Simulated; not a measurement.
Q: CuRhO2 in space group R-3m (No. 166; Rh on 3b, Cu on 3a, O on 6c) is relaxed with PBE (plane waves, PAW). What lattice parameters of the conventional cell result?

A: a = 3.122 Å, c = 17.115 Å.

Q: Give the free coordinates with the occupied sites.

A: In one choice of origin and axes:

| atom | site | symmetry | x | y | z |
|---|---|---|---|---|---|
| Rh | 3b | -3m | 0.0000 | 0.0000 | 0.5000 |
| Cu | 3a | -3m | 0.0000 | 0.0000 | 0.0000 |
| O | 6c | 3m | 0.0000 | 0.0000 | 0.1079 |

Q: Is it a metal or does it have a gap at this level?

A: A gap of 0.65 eV, indirect.

The workflow started from an entry of the Crystallography Open Database (COD). Whether it is the stable phase at ambient conditions was not checked. The PBE relaxation kept the symmetry of its start; its stability against distortions is not shown here. The run is not spin-polarised. No Hubbard U is applied. Spin–orbit coupling is left out wherever it is not named.

Potentials: the later of the program's two PAW sets.
